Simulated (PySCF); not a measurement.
IRb (SMILES [Rb][I]): values from several kinds of calculation

**Molecular properties.** Dipole moment: 12.40 D (HF/def2-TZVPD, PySCF) [1]. Dipole moment: 12.05 D (M06-2X/def2-TZVPD, PySCF) [2]. Dipole moment: 11.43 D (PBE/def2-TZVPD, PySCF) [2]. Dipole moment: 12.25 D (ωB97X/def2-TZVPD, PySCF) [2]. Highest occupied level: -7.65 eV (HF/def2-TZVPD, PySCF) [1]. Highest occupied level: -6.38 eV (M06-2X/def2-TZVPD, PySCF) [2]. Highest occupied level: -4.34 eV (PBE/def2-TZVPD, PySCF) [2]. Highest occupied level: -7.44 eV (ωB97X/def2-TZVPD, PySCF) [2]. Mean static polarisability: 62.4 bohr³ (HF/def2-TZVPD, PySCF) [1]. Mean static polarisability: 68.0 bohr³ (M06-2X/def2-TZVPD, PySCF) [2]. Mean static polarisability: 83.0 bohr³ (PBE/def2-TZVPD, PySCF) [2]. Mean static polarisability: 67.5 bohr³ (ωB97X/def2-TZVPD, PySCF) [2]. Orbital gap: 7.21 eV (HF/def2-TZVPD, PySCF) [1]. Orbital gap: 4.88 eV (M06-2X/def2-TZVPD, PySCF) [2]. Orbital gap: 2.27 eV (PBE/def2-TZVPD, PySCF) [2]. Orbital gap: 7.22 eV (ωB97X/def2-TZVPD, PySCF) [2].

[1] gas phase, geometry PBE0-D3(BJ)/def2-TZVPD. [2] gas phase, geometry B3LYP-D3(BJ)/def2-TZVPD.

Each value carries the errors of the level beside it; levels differ from row to row.
